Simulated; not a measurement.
This cell of AlRh (CsCl type) is off equilibrium:

```xyz
4
Lattice="5.8976 0.0000 0.0000 2.9488 2.9488 0.0000 0.0000 0.0000 2.9488" Properties=species:S:1:pos:R:3 pbc="T T T"
Al     0.0000     0.1400     0.0000
Al     2.9488    -0.1400     0.0000
Rh     7.3350     1.4744     1.4744
Rh     4.4603     1.4744     1.4744
```

Method: LDA (plane waves to 420 eV, PAW, scalar-relativistic). k mesh 16×16×16 (Γ-centred), Fermi-Dirac smearing 0.05 eV. Compression counts positive. With partly filled bands, energies and forces of such displacements shift with the k mesh and the smearing. AlRh is run without spin polarisation. AlRh was relaxed with its symmetry unable to fall. This structure of AlRh comes from the Materials Project and wasn't matched to a measured cell, so whether it has been observed is unchecked.

### Question
Predict the force on every atom, in eV/Å.

### Answer
```tsv
atom	Fx	Fy	Fz
Al1	0.000	-1.779	0.000
Al2	0.000	1.779	0.000
Rh3	1.716	0.000	0.000
Rh4	-1.716	0.000	0.000
```

### Question
What is the stress tensor (GPa)?

### Answer
```
    3.1      0.0      0.0
    0.0      3.7      0.0
    0.0      0.0      3.5
```
The pressure, a third of the trace, is 3.5 GPa.

(A displaced cell: forces are minus the slopes of the energy, force constants its curvatures, and phonons follow from these.)
